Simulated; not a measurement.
CuCl:
```
CuCl
1.0
    0.00000     2.60374     2.60374
    2.60374     0.00000     2.60374
    2.60374     2.60374     0.00000
Cu Cl
1 1
Cartesian
  0.00000   0.00000   0.00000
  3.90560   3.90560   3.90560
```

x, y and z are the axes in which the lattice vectors are written.

Task: Give the high-frequency dielectric tensor and the Born effective charge tensors of the independent atoms from DFPT, LDA (plane waves, PAW).

Result: 
ε∞:
```
5.61  0.00  0.00
0.00  5.61  0.00
0.00  0.00  5.61
```
Z* of atom 1 (Cu), rows: field, columns: displacement, in e:
```
1.00  0.00  0.00
0.00  1.00  0.00
0.00  0.00  1.00
```
Z* of atom 2 (Cl), rows: field, columns: displacement, in e:
```
-1.00   0.00   0.00
 0.00  -1.00   0.00
 0.00   0.00  -1.00
```

Space group F-43m (zinc blende). The cell was relaxed with LDA under the symmetry of its start; phonons on a q-mesh show no instability. No spin polarisation was allowed.

Potentials: the earlier of the program's two PAW sets. The files were generated under PBE; for other functionals the program regenerates the frozen cores, and for LDA and PBEsol the local potential too.
